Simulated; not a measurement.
As:
```
As
1.0
    6.31003     0.00000     0.00000
    0.00000     6.31003     0.00000
    0.00000     0.00000    30.00000
As
4
Direct
  0.69467   0.50000   0.52883
  0.30533   0.50000   0.52883
  0.50000   0.69467   0.47117
  0.50000   0.30533   0.47117
```
Hypothetical free-standing layer of separate As₄ tetrahedra, not a bonded arsenic sheet, in the xy plane with vacuum along z and no interaction between images.

Relaxed with PBE without a dispersion correction, so the spacing between the molecules, and with it the band widths and masses, is uncertain.

Q: All from the unnamed program at the PBE level (PAW), unless another level is named. Give the band gap.

A: 3.07 eV (indirect).

Q: Predict the hole effective mass, in the valley at M.

A: 1.1 mₑ.

Space group P-4m2. The layer was typed in or built on a layer type; whether it exists free-standing was not checked. Symmetry was held in the PBE relaxation; whether a distortion lowers the energy is not shown. Scalar-relativistic: spin–orbit coupling is off unless named, which matters more the heavier the elements.

Potentials: the later of the program's two PAW sets.
